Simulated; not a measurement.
How far is this CuSb₆Ru from the hull?

All numbers below come from DFT PBE, scalar-relativistic, plane waves, PAW. Settings: cutoff 420 eV, Γ-centred meshes spaced at most about 0.3 Å⁻¹, and about 0.25 Å⁻¹ or finer for metals (2π included), Gaussian smearing. No spin polarisation.

Energies over the elements count from the elements' standard structures at the same level, with no fitted energy shifts.

Temperature and zero-point effects are left out. These runs have no spin–orbit coupling, which can matter for Sb.

The competitors are the elements and 5 reference phases of this chemical system (from databases or known types: Cu11Sb3, Cu2Sb, Cu3Sb, Sb2Ru, SbRu), relaxed at the same level; other known phases may be missing.

The candidate was reached from: HfVF6 type (Fm-3m).

```cif
data_structure
_symmetry_space_group_name_H-M 'P 1'
_symmetry_Int_Tables_number 1
_cell_length_a 7.3079
_cell_length_b 7.3079
_cell_length_c 7.3079
_cell_angle_alpha 60.000
_cell_angle_beta 60.000
_cell_angle_gamma 60.000
_cell_volume 275.97
loop_
_atom_site_label
_atom_site_type_symbol
_atom_site_fract_x
_atom_site_fract_y
_atom_site_fract_z
_atom_site_occupancy
Cu1 Cu 0.50000 0.50000 0.50000 1
Sb1 Sb 0.25126 0.25126 0.74874 1
Sb2 Sb 0.74874 0.74874 0.25126 1
Sb3 Sb 0.74874 0.25126 0.25126 1
Sb4 Sb 0.25126 0.74874 0.74874 1
Sb5 Sb 0.25126 0.74874 0.25126 1
Sb6 Sb 0.74874 0.25126 0.74874 1
Ru1 Ru 0.00000 0.00000 0.00000 1
```

The lowest competing mixture at this composition:

```
phase    space group             source  share of atoms  ΔE_f (eV/atom)
   Cu              -            element          0.1250         -0.0001
   Sb              -            element          0.5000         -0.0015
Sb2Ru  Pnnm (No. 58)  Materials Project          0.3750          -0.224
```

The lowest database cells of Cu (-0.0001) and Sb (-0.0015) lie slightly below the reference, hence the non-zero entries.

Problem. What are the hull's energy here, the candidate's formation energy and its margin?

Solution. The hull lies at -0.085 eV/atom, the weighted sum of the last column. The candidate has 0.596 eV/atom, which is 0.68 eV/atom above it. The candidate matches no cell in the subsets of the Crystallography Open Database and the Materials Project at hand. A phase this far over the hull is unlikely to be made.
